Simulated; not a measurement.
With plane-wave PAW PBE, BAsO$_{4}$ in the tetragonal phase (I-4; B on 2d, As on 2a, O on 8g) relaxes to a = 4.576 Å, c = 6.863 Å. B has 4 nearest neighbours from 1.48 Å (tetrahedral); As has 4 nearest neighbours from 1.71 Å (tetrahedral). Its formation energy from the elements is -1.65 eV/atom, with no fitted shifts.

The Kohn–Sham gap is 4.45 eV (indirect). The valence maximum lies at M and the conduction minimum at Γ.

The workflow started from a Materials Project entry (that database holds measured and hypothetical structures alike); the Crystallography Open Database files this formula in space group No. 82, but the cells were not matched. Its standing as an ambient phase is unchecked. Symmetry was held in the PBE relaxation; its stability against distortions is not shown here. The references are the lowest solids computed at this level, not always the standard phases (solids in place of the gases). Spin–orbit coupling is left out wherever it is not named.

Potentials: the earlier of the program's two PAW sets.
